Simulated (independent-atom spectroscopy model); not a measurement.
# X-ray reflectivity of CdTe / Cr / BN / Si

Calculated: specular X-ray reflectivity by Parratt recursion with Névot-Croce roughness and Henke factors; no beam divergence or background; θ is the grazing angle of incidence, not 2θ. Photon energy 8047.8 eV; layers from the top.

| layer | density (g/cm³) | thickness (nm) | roughness of its top (nm) |
| --- | --- | --- | --- |
| CdTe | 5.3 | 2.81 | 0.51 |
| Cr | 6.47 | 15.4 | 0.22 |
| BN | 1.88 | 6.78 | 0.36 |
| Si | 2.33 | substrate | 0.1 |

| θ (°) | log₁₀ R |
| --- | --- |
| 0.09 | -0.03 |
| 0.13 | -0.04 |
| 0.17 | -0.06 |
| 0.21 | -0.08 |
| 0.25 | -0.10 |
| 0.29 | -0.15 |
| 0.33 | -0.24 |
| 0.37 | -0.48 |
| 0.41 | -1.25 |
| 0.45 | -1.77 |
| 0.49 | -1.39 |
| 0.53 | -1.59 |
| 0.57 | -2.23 |
| 0.61 | -4.10 |
| 0.65 | -2.60 |
| 0.69 | -2.36 |
| 0.73 | -2.49 |
| 0.77 | -2.96 |
| 0.81 | -4.09 |
| 0.85 | -3.20 |
| 0.89 | -2.84 |
| 0.93 | -2.88 |
| 0.97 | -3.28 |
| 1.01 | -4.40 |
| 1.05 | -3.58 |
| 1.09 | -3.16 |
| 1.13 | -3.13 |
| 1.17 | -3.39 |
| 1.21 | -4.05 |
| 1.25 | -4.88 |
| 1.29 | -3.87 |
| 1.33 | -3.54 |
| 1.37 | -3.47 |
| 1.41 | -3.60 |
| 1.45 | -4.01 |
| 1.49 | -5.19 |
| 1.53 | -4.35 |
| 1.57 | -3.82 |
| 1.61 | -3.70 |
| 1.65 | -3.85 |

The reflectivity stays below one half from 0.37° on. Away from its ends the grid shows 6 minima deeper than 0.02 in log₁₀ R, and log₁₀ R is -3.8 at 1.65°.
